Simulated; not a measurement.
Electric field gradients in Y10Al3Ru

The cell is a measured structure from the Crystallography Open Database (COD), ions relaxed with PBE at fixed cell.

Space group P6_3/mmc (No. 194); a = 9.5888, c = 9.5942 Å, γ = 120.00°.

| site | Wyckoff | site symmetry | x | y | z |
| --- | --- | --- | --- | --- | --- |
| Y1 | 12k | .m. | 0.2075 | 0.4149 | 0.0595 |
| Y13 | 6h | mm2 | 0.5405 | 0.0810 | 0.2500 |
| Y19 | 2a | -3m. | 0.0000 | 0.0000 | 0.0000 |
| Al | 6h | mm2 | 0.2257 | 0.1128 | 0.2500 |
| Ru | 2c | -6m2 | 0.3333 | 0.6667 | 0.2500 |

One atom of each set is listed.

All values are calculated (DFT, r2SCAN, plane waves and PAW, scalar-relativistic, 500 eV cutoff, Γ-centred 4×4×4 k-points, Fermi–Dirac smearing 0.05 eV), not measured.

V_zz is the principal component of the electric field gradient with the largest magnitude, η = (V_xx − V_yy)/V_zz and C_Q = eQV_zz/h.

²⁷Al: I = 5/2, Q = 146.6 mb; 101Ru: I = 5/2, Q = 457.0 mb. Nuclear quadrupole moments: year-2017 set (Pyykkö).

```csv
site,atoms,first shell,V_zz (10²¹ V/m²),η,C_Q (MHz)
Y1,12,1 Ru at 2.78 Å,-5.06,0.17,–
Y13,6,"2 Al at 3.18 Å, 1 Ru at 3.44 Å, 10 Y at 3.52–3.63 Å",1.70,0.01,–
Y19,2,"6 Al at 3.04 Å, 6 Y at 3.49 Å",-3.89,0.00,–
Al,6,"10 Y at 3.04–3.50 Å, 2 Al at 3.25 Å",-1.42,0.71,-5.05
Ru,2,6 Y at 2.78 Å,10.25,0.00,113
```

An axis of threefold or higher order runs through Y19 and Ru, so V_zz lies along it and η is zero. At Y1 V_zz points along its bond to Ru (within 2°).

Y has no stable isotope with a ground-state quadrupole moment in the table, so no C_Q is given.

The run finds no gap above 0.1 eV (a metal, or nearly one), so the gradients can move by 10 % or more with the k-mesh. Without spin–orbit coupling (the program notes it for Ru and Y) the gradients can shift by some per cent, and by up to a factor of two, as the program warns. With these PAW files V_zz is typically within 2 to 3 % of all-electron values, but misses above 10 % occur on Al, Ru.

The run behind this (28 atoms in its input) took 3 min of wall time on 2 threads of Arm Neoverse V1, with a peak memory of 4.1 GiB. Command: `dft run input.yaml --threads 2 --pin off --max-ram 5120MiB --backend cpu --events-out ev --progress --plain --runs-dir out`. The host was shared with other jobs. The program was a development build.
